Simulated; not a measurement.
In2Te3 in space group F-43m (No. 216; Pearson symbol cF180) at seven volumes, PBEsol (plane waves, PAW), atoms relaxed at each in a fixed cubic cell. One row is withheld.

```
V (Å³/atom)  P (GPa)
-----------  -------
31.592          3.26
32.634             ?
33.675          0.85
34.717          0.00
35.758         -0.69
36.800         -1.22
37.841         -1.63
```

Task: Fit the shown pressures and predict the withheld one.

Result: Third-order Birch–Murnaghan: P = (3/2)B₀(x^(7/2) − x^(5/2))[1 + (3/4)(B′ − 4)(x − 1)] with x = (V₀/V)^(2/3). Least squares on the six rows gives V₀ = 34.709 Å³/atom, B₀ = 25.36 GPa, B′ = 6.71. At V = 32.634, x = 1.0420 and P = 1.92 GPa. The run itself gave 1.92 GPa.

The workflow started from a Materials Project entry (that database holds measured and hypothetical structures alike); the Crystallography Open Database files this formula in space group No. 216, but the cells were not matched. Whether it is the stable phase at ambient conditions was not checked. The PBEsol relaxation kept the symmetry of its start; its stability against distortions is not shown here. Scalar-relativistic: spin–orbit coupling is off unless named, which matters more the heavier the elements.

Potentials: the earlier of the program's two PAW sets. The files were generated under PBE; for other functionals the program regenerates the frozen cores, and for LDA and PBEsol the local potential too.
